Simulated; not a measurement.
Al₂O₃ in space group R-3 (No. 148; Al on 3a, Al on 3b, Al on 6c, O on 18f) at seven volumes, PBEsol (plane waves, PAW), shape and atoms relaxed at each. One row is withheld.

```tsv
V (Å³/atom)	P (GPa)	gap on the k-mesh (eV)
8.186	22.25	6.72
8.456	?	?
8.726	6.30	6.14
8.996	0.00	5.83
9.266	-5.39	5.52
9.536	-9.98	5.23
9.805	-13.90	4.94
```

Task: Fit the shown pressures and predict the withheld one.

Result: P = (3/2)B₀(x^(7/2) − x^(5/2))[1 + (3/4)(B′ − 4)(x − 1)] with x = (V₀/V)^(2/3). Least squares on the six rows gives V₀ = 8.996 Å³/atom, B₀ = 193 GPa, B′ = 4.19. At V = 8.456, x = 1.0421 and P = 13.60 GPa. The run itself gave 13.65 GPa.

Task: Do the same for the gap.

Result: A parabola in y = ln(V/V₀) gives E_g = 5.83 + (-10.0)y + (-5)y² eV; at y = -0.0619 that is 6.43 eV. The run gave 6.43 eV.

The workflow started from a Materials Project entry (that database holds measured and hypothetical structures alike); the Crystallography Open Database copy checked does not list it. It is not the phase usual at ambient conditions (space group No. 167). The cell was relaxed with PBEsol under the symmetry of its start; whether a distortion lowers the energy is not shown.

Potentials: the later of the program's two PAW sets.
